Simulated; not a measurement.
ZrS₂:
```
ZrS2
1.0
    3.63504     0.00000     0.00000
   -1.81752     3.14804     0.00000
    0.00000     0.00000     5.71961
Zr S
1 2
Cartesian
  0.00000   0.00000   0.00000
  1.81752   1.04935   4.25938
  0.00000   2.09869   1.46023
```

Relaxed with PBE+D3(BJ). Special points in fractions of this cell's reciprocal vectors: Γ (0.000, 0.000, 0.000); M (0.500, 0.000, 0.000); K (0.333, 0.333, 0.000); A (0.000, 0.000, 0.500); L (0.500, 0.000, 0.500); H (0.333, 0.333, 0.500).

Question: List the band energies nearest the valence-band maximum at these points for the unnamed program at the PBE+D3(BJ) level (PAW).

Answer: In eV from the valence-band maximum; about four levels below and three above (degenerate sets whole), none deeper than 8.9 eV; points with the same levels are listed once.

```csv
k,below,above
Γ,-2.98 -2.98 -0.24 -0.24 0.00,1.41 1.41 2.11
M,-2.75 -2.75 -2.65 -2.17 -1.47,0.86 3.19 3.53
K,-3.65 -3.65 -2.31 -2.31 -1.58,2.09 3.07 3.07
A,-2.92 -2.92 -2.15 -0.45 -0.45,1.36 1.36 2.52
L,-2.88 -2.52 -1.08 -0.86,0.66 3.18 3.52
H,-3.23 -2.35 -1.99 -1.99,2.22 2.66 2.66
```

Space group P-3m1 (CdI2 type). Symmetry was held in the PBE+D3(BJ) relaxation. No spin polarisation was allowed. Spin–orbit coupling is left out wherever it is not named.

Potentials: the later of the program's two PAW sets.
